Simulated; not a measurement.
**Straining YZn5**

Computed with DFT r2SCAN, scalar-relativistic, plane waves, PAW. Run with 500 eV cutoff, 12×12×8 k-mesh, Gaussian smearing of 0.10 eV, no spin polarisation.

Reference structure (relaxed):

```yaml
crystal:
  lattice:
    - [5.26287, 0.00000, 0.00000]
    - [-2.63144, 4.55778, 0.00000]
    - [0.00000, 0.00000, 4.13905]
  atoms:
    - { symbol: Y, position: [0.00000, 0.00000, 0.00000] }
    - { symbol: Zn, position: [0.50000, 0.00000, 0.50000] }
    - { symbol: Zn, position: [0.50000, 0.50000, 0.50000] }
    - { symbol: Zn, position: [0.00000, 0.50000, 0.50000] }
    - { symbol: Zn, position: [0.33333, 0.66667, 0.00000] }
    - { symbol: Zn, position: [0.66667, 0.33333, 0.00000] }
```

Deformation: shear that moves c along a by the strain times its height over the a-b plane, the cell held and the atoms relaxed, all within the symmetry that the strain leaves. Energies are extrapolated to zero smearing.

Task: Give the structure at +1.0 %.

Result:
```yaml
crystal:
  lattice:
    - [5.26287, 0.00000, 0.00000]
    - [-2.63144, 4.55778, 0.00000]
    - [0.04139, 0.00000, 4.13905]
  atoms:
    - { symbol: Y, position: [0.00000, 0.00000, 0.00000] }
    - { symbol: Zn, position: [0.50000, 0.00000, 0.50000] }
    - { symbol: Zn, position: [0.50000, 0.50000, 0.50000] }
    - { symbol: Zn, position: [0.00000, 0.50000, 0.50000] }
    - { symbol: Zn, position: [0.33333, 0.66667, 0.00000] }
    - { symbol: Zn, position: [0.66667, 0.33333, 0.00000] }
```
Space group C2/m (12), 0.3 meV/atom over the relaxed crystal.

Cost: 4 runs of about 25 core-minutes in all, on Arm Neoverse V1 (shared hosts).